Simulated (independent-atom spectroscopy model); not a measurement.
# X-ray reflectivity of AlAs / Al₂O₃

Calculated: specular X-ray reflectivity by Parratt recursion with Névot-Croce roughness and Henke factors; no beam divergence or background; θ is the grazing angle of incidence, not 2θ. Photon energy 6930.3 eV; layers from the top.

```tsv
layer	density (g/cm³)	thickness (nm)	roughness of its top (nm)
AlAs	3.72	2.58	0.86
Al₂O₃	3.95	substrate	0.67
```

```tsv
θ (°)	log₁₀ R
0.1	-0.01
0.15	-0.01
0.2	-0.02
0.25	-0.03
0.3	-0.04
0.35	-0.59
0.4	-1.19
0.45	-1.57
0.5	-1.88
0.55	-2.16
0.6	-2.40
0.65	-2.63
0.7	-2.85
0.75	-3.05
0.8	-3.24
0.85	-3.42
0.9	-3.60
0.95	-3.76
1	-3.91
1.05	-4.05
1.1	-4.17
1.15	-4.29
1.2	-4.39
1.25	-4.49
1.3	-4.59
1.35	-4.68
1.4	-4.77
1.45	-4.86
1.5	-4.95
1.55	-5.04
1.6	-5.13
1.65	-5.23
1.7	-5.33
1.75	-5.44
1.8	-5.55
1.85	-5.66
1.9	-5.78
1.95	-5.91
2	-6.04
2.05	-6.17
2.1	-6.31
2.15	-6.46
2.2	-6.61
2.25	-6.77
2.3	-6.94
2.35	-7.12
2.4	-7.30
2.45	-7.50
2.5	-7.71
2.55	-7.93
2.6	-8.17
2.65	-8.43
2.7	-8.72
```

The reflectivity stays below one half from 0.35° on. Away from its ends the grid shows no minima deeper than 0.02 in log₁₀ R, and log₁₀ R is -8.7 at 2.7°.
